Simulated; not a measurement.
A run. Input:

Input:
```yaml
crystal:
  lattice:
    - [3.2144561648, 0.0, 0.0]
    - [-1.6072280824, 2.7838006981, 0.0]
    - [0.0, 0.0, 10.2852497531]
  atoms:
    - { symbol: Mg, position: [0.0, 0.0, 0.0] }
    - { symbol: Mg, position: [0.0, 0.0, 0.5] }
    - { symbol: Mg, position: [0.3333333333, 0.6666666667, 0.25] }
    - { symbol: Mg, position: [0.6666666667, 0.3333333333, 0.75] }
kpoints:
  mp_grid: { grid: [15, 15, 4] }
basis: { xc_grid: 2 }
hamiltonian:
  xc: pbe
  pseudopotentials: { kind: paw }
scf:
  occupations: { method: gaussian, width: 0.1 }
relax:
  f_tol: 0.01
  max_steps: 60
  cell: { stress_tol: 0.008 }
output: { eigenvalues: true }
```

Output (shortened):

```
Pseudopotential: Mg, paw, valence charge 10
Functional definition: PBE
Crystal: 4 atoms, lattice volume = 92.037 Å³
Basis set: ecut = 420 eV, 1823 PW (Γ), exchange–correlation on 48×48×144 points (8 copies of the dense FFT grid, shifted against one another)
Bands: 24, of which v1, the nominal top of the filled ones, is band 20 counted from 1 (19 counted from 0)
Symmetry: 24 space group operations
Space group: P63/mmc (ITA 194), of the structure as read, at distance tolerance 4.5e-5 Å
k-points: 81 of 900
SCF iter   1: F=—  HF=-7695.189235 eV  |F-HF|=—  |Δ(HF+E_count)|=         —  Δρ=8.75e-4  dr2=8.72e-4  ethr=1.77e-3  ⟨swp⟩=5.6  Hψ=8745  notcnv=0
preconditioner: auto → Kerker (q_TF=auto, 2.375 Å⁻¹)
SCF iter   2: F=—  HF=-7695.189143 eV  |F-HF|=—  |Δ(HF+E_count)|=   9.15e-5  Δρ=6.02e-4  dr2=4.38e-4  ethr=2.18e-6  ⟨swp⟩=1.5  Hψ=2906  notcnv=0
SCF iter   3: F=—  HF=-7695.189156 eV  |F-HF|=—  |Δ(HF+E_count)|=   1.25e-5  Δρ=1.14e-4  dr2=1.47e-5  ethr=1.09e-6  ⟨swp⟩=1.5  Hψ=2033  notcnv=0
SCF iter   4: F=—  HF=-7695.189158 eV  |F-HF|=—  |Δ(HF+E_count)|=   2.95e-6  Δρ=4.10e-5  dr2=1.27e-6  ethr=3.67e-8  ⟨swp⟩=2.7  Hψ=3543  notcnv=0
iter 5 did not close the SCF: its close was put off for the readings that it lacked (scf_convergence_deferred on its scf_iter line)
SCF iter   5: F=-7695.189159 eV  HF=-7695.189159 eV  |F-HF|=2.81e-8  |Δ(HF+E_count)|=   5.69e-7  Δρ=1.01e-5  dr2=6.44e-8  ethr=3.17e-9  ⟨swp⟩=2.2  Hψ=2937  notcnv=0
SCF iter   6: F=-7695.189159 eV  HF=-7695.189159 eV  |F-HF|=2.20e-9  |Δ(HF+E_count)|=   6.09e-9  Δρ=1.73e-6  dr2=4.41e-9  ethr=1.61e-10  ⟨swp⟩=2.3  Hψ=7511  notcnv=0
SCF 1 converged in 6 iterations: F = -7695.189159 eV  dr2 = 4.41e-9
relax step   1: F+E_penalty+E_count = -7695.18915903 eV  Δ(F+E_penalty+E_count) = +0.000e0 eV  max|allowed force component| = 3.932e-17 eV/Å  Δτ_max = 0.0000 Å  P = +0.025 GPa  Ω = 92.037 Å³  (6 SCF iters, dr2 threshold 1.00e-7 eV, accepted)
Crystal: 4 atoms, lattice volume = 92.088 Å³
Basis set: ecut = 420 eV, 1799 PW (Γ), exchange–correlation on 48×48×144 points (8 copies of the dense FFT grid, shifted against one another)
iter 1 solved again at ethr=4.64e-9 eV; its pass at ethr=3.10e-3 eV (dr2=1.86e-6 eV) is discarded
SCF iter   1: F=—  HF=-7695.189322 eV  |F-HF|=—  |Δ(HF+E_count)|=         —  Δρ=4.07e-5  dr2=2.16e-6  ethr=4.64e-9  ⟨swp⟩=3.0  Hψ=11260  notcnv=0
preconditioner: auto → Kerker (q_TF=auto, 2.374 Å⁻¹)
SCF iter   2: F=—  HF=-7695.189336 eV  |F-HF|=—  |Δ(HF+E_count)|=   1.36e-5  Δρ=2.78e-5  dr2=1.05e-6  ethr=4.64e-9  ⟨swp⟩=1.0  Hψ=1948  notcnv=0
SCF iter   3: F=-7695.189335 eV  HF=-7695.189335 eV  |F-HF|=6.49e-9  |Δ(HF+E_count)|=   2.28e-7  Δρ=3.74e-6  dr2=1.36e-8  ethr=2.05e-10  ⟨swp⟩=3.7  Hψ=7743  notcnv=0
SCF 2 converged in 3 iterations: F = -7695.189335 eV  dr2 = 1.36e-8
relax step   2: F+E_penalty+E_count = -7695.18933537 eV  Δ(F+E_penalty+E_count) = -1.763e-4 eV  max|allowed force component| = 4.510e-17 eV/Å  Δτ_max = 0.0000 Å  P = +0.002 GPa  Ω = 92.088 Å³  energy of the carried Pulay correction = -8.069e-7 eV  (3 SCF …
Crystal: 4 atoms, lattice volume = 92.082 Å³
iter 1 solved again at ethr=1.48e-9 eV; its pass at ethr=3.10e-3 eV (dr2=5.94e-7 eV) is discarded
SCF iter   1: F=—  HF=-7695.189341 eV  |F-HF|=—  |Δ(HF+E_count)|=         —  Δρ=2.21e-5  dr2=6.72e-7  ethr=1.48e-9  ⟨swp⟩=3.0  Hψ=11256  notcnv=0
preconditioner: auto → Kerker (q_TF=auto, 2.374 Å⁻¹)
SCF iter   2: F=—  HF=-7695.189358 eV  |F-HF|=—  |Δ(HF+E_count)|=   1.69e-5  Δρ=1.51e-5  dr2=3.24e-7  ethr=1.48e-9  ⟨swp⟩=2.0  Hψ=2255  notcnv=0
SCF iter   3: F=-7695.189358 eV  HF=-7695.189358 eV  |F-HF|=1.52e-9  |Δ(HF+E_count)|=   6.13e-8  Δρ=2.07e-6  dr2=4.39e-9  ethr=2.03e-11  ⟨swp⟩=4.1  Hψ=7887  notcnv=0
SCF 3 converged in 3 iterations: F = -7695.189358 eV  dr2 = 4.39e-9
relax step   3: F+E_penalty+E_count = -7695.18935779 eV  Δ(F+E_penalty+E_count) = -2.242e-5 eV  max|allowed force component| = 1.735e-17 eV/Å  Δτ_max = 0.0000 Å  P = +0.003 GPa  Ω = 92.082 Å³  energy of the carried Pulay correction = -6.230e-7 eV  (3 SCF …
Crystal: 4 atoms, lattice volume = 92.082 Å³
iter 1 solved again at ethr=9.15e-10 eV; its pass at ethr=3.10e-3 eV (dr2=3.66e-7 eV) is discarded
SCF iter   1: F=—  HF=-7695.189341 eV  |F-HF|=—  |Δ(HF+E_count)|=         —  Δρ=1.52e-5  dr2=1.14e-8  ethr=9.15e-10  ⟨swp⟩=3.7  Hψ=15043  notcnv=0
preconditioner: auto → Kerker (q_TF=auto, 2.374 Å⁻¹)
SCF iter   2: F=—  HF=-7695.189358 eV  |F-HF|=—  |Δ(HF+E_count)|=   1.75e-5  Δρ=7.66e-6  dr2=3.02e-9  ethr=2.85e-11  ⟨swp⟩=2.0  Hψ=3587  notcnv=0
SCF iter   3: F=—  HF=-7695.189358 eV  |F-HF|=—  |Δ(HF+E_count)|=   1.79e-7  Δρ=1.16e-6  dr2=5.80e-10  ethr=7.56e-12  ⟨swp⟩=1.0  Hψ=1949  notcnv=0
SCF iter   4: F=—  HF=-7695.189358 eV  |F-HF|=—  |Δ(HF+E_count)|=   1.89e-9  Δρ=6.29e-7  dr2=1.13e-10  ethr=1.45e-12  ⟨swp⟩=1.0  Hψ=1944  notcnv=0
SCF iter   5: F=—  HF=-7695.189358 eV  |F-HF|=—  |Δ(HF+E_count)|=  9.79e-10  Δρ=5.27e-8  dr2=1.54e-12  ethr=1.00e-12  ⟨swp⟩=1.0  Hψ=1944  notcnv=0
SCF iter   6: F=-7695.189358 eV  HF=-7695.189358 eV  |F-HF|=2.73e-12  |Δ(HF+E_count)|=  2.73e-12  Δρ=1.34e-8  dr2=7.21e-14  ethr=1.00e-12  ⟨swp⟩=4.5  Hψ=7382  notcnv=0
SCF 4 converged in 6 iterations: F = -7695.189358 eV  dr2 = 7.21e-14
relax step   4: F+E_penalty+E_count = -7695.18935823 eV  Δ(F+E_penalty+E_count) = -4.448e-7 eV  max|allowed force component| = 1.272e-17 eV/Å  Δτ_max = 0.0000 Å  P = +0.003 GPa  Ω = 92.082 Å³  stress off target by 5.46e-3 GPa  SCF on the basis re-selected at …
basis re-selected at this cell: Δ(F+E_penalty+E_count) = -4.448e-7 eV, ΔP =  0.000 GPa vs the last step
the relaxation is at rest under the 24 symmetry operations that the run kept from its start: a minimum is not shown …
SCF converged after 6 iterations
Free energy (F): -7695.189358 eV
Harris-Foulkes:  -7695.189358 eV  (|F-HF|=2.73e-12)
Internal energy: -7695.178633 eV  (E = F + TS)
E sigma→0 (E₀):  -7695.183996 eV
Entropy (-TS):   -0.010725 eV (-2.681 meV/atom)
Fermi energy:    5.624182 eV
--- Per-component energies (eV) ---
  E_band       = -1430.778609
  E_kinetic    = 299.259949
  E_local      = -6486.184659  (includes V_loc(G=0)·N_el)
  E_nonlocal   = 382.827834
  E_hartree    = 2316.541703
  E_xc         = -113.598662
  E_vxc        = -146.542950  (∫ρ·V_xc dr)
  E_paw        = -1170.156554  (= ΣΔE_a)
  E_vpaw       = -113.222175  (= ΣTr[D̂ρ^β])
  E_aug_tail   = -0.000015  (compensation charges beyond the density's cutoff)
  E_ewald      = -2923.868229
  E_smearing   = -0.010725  (= −TS)
  E_closure    = 0.000000  (closes the sum)
  Σ components = -7695.189358   (vs F -7695.189358, Δ=0.00e0)
  [band-id]    e_kinetic+e_local+e_nonlocal+2·e_hartree+e_vxc+e_vpaw+e_augmentation_tail = -1430.778610   (vs E_band -1430.778609, Δ=-4.73e-7)
--- Forces (eV/Å), atoms counted from 1 ---
  atom   1  Mg     0.00000000     0.00000000     0.00000000
  atom   2  Mg     0.00000000     0.00000000     0.00000000
  atom   3  Mg     0.00000000     0.00000000     0.00000000
  atom   4  Mg     0.00000000     0.00000000     0.00000000
  max |Σ_I F_I| component: 9.25e-18 eV/Å
--- Stress (GPa, compression-positive) ---
        0.005458       0.000000       0.000000
        0.000000       0.005458       0.000000
        0.000000       0.000000      -0.000760
  P = ⅓ Tr σ = 0.0034 GPa (0.034 kbar)
--- Band table (eV; the first three rows and the last of 81) ---
  k-point 0: bands = ["-70.3756", "-70.3752", "-70.3691", "-70.3688", "-37.1445", "-37.1312", "-37.1242", "-37.1178", "-37.1178", "-37.1169", "-37.1169", "-37.1107", "-37.1107", "-37.1107", "-37.1098", "-37.1098", "-1.2915", "0.1197", "0.1204", "4.0077", …
  k-point 1: bands = ["-70.3755", "-70.3753", "-70.3691", "-70.3688", "-37.1433", "-37.1349", "-37.1204", "-37.1177", "-37.1177", "-37.1170", "-37.1170", "-37.1120", "-37.1106", "-37.1106", "-37.1099", "-37.1099", "-1.2026", "-0.4946", "0.9038", "2.9542", …
  k-point 2: bands = ["-70.3754", "-70.3754", "-70.3690", "-70.3690", "-37.1399", "-37.1399", "-37.1174", "-37.1174", "-37.1174", "-37.1174", "-37.1154", "-37.1154", "-37.1102", "-37.1102", "-37.1102", "-37.1102", "-0.9363", "-0.9363", "1.8516", "1.8516", …
  k-point 80: bands = ["-70.3733", "-70.3733", "-70.3672", "-70.3672", "-37.1359", "-37.1359", "-37.1358", "-37.1358", "-37.1313", "-37.1313", "-37.1265", "-37.1265", "-37.1200", "-37.1200", "-37.1180", "-37.1180", "5.2216", "5.2216", "5.2887", "5.2887", …
--- Relaxed structure (3 steps of the walk, 3 accepted, 1 SCFs on fresh bases) ---
  F+E_penalty+E_count = -7695.18935823 eV   max|allowed force component| = 1.272e-17 eV/Å   (the final SCF, on the basis selected at the relaxed cell)
  cell:  # Å, volume = 92.0818 Å³
    - [3.2103125180974628, 0.0, 0.0]
    - [-1.6051562590487314, 2.780212194759593, 0.0]
    - [0.0, 0.0, 10.316888511407383]
  atoms:
    - { symbol: Mg, position: [0.0, 0.0, 0.0] }
    - { symbol: Mg, position: [0.0, 0.0, 0.49999999999999994] }
    - { symbol: Mg, position: [0.33333333333333326, 0.6666666666666666, 0.24999999999999997] }
    - { symbol: Mg, position: [0.6666666666666667, 0.3333333333333333, 0.75] }
```

Cost: roughly 20 core-seconds on shared cores.

Space group P6_3/mmc (dhcp (α-La type)). The first step of the workflow began from a Materials Project structure, measured or hypothetical. Its sites differ from those of the usual phase in this space group: another stacking or structure type. Symmetry was held in the PBE relaxation; its stability against distortions is not shown here.

Potentials: the later of the program's two PAW sets.

The program is a plane-wave DFT code.
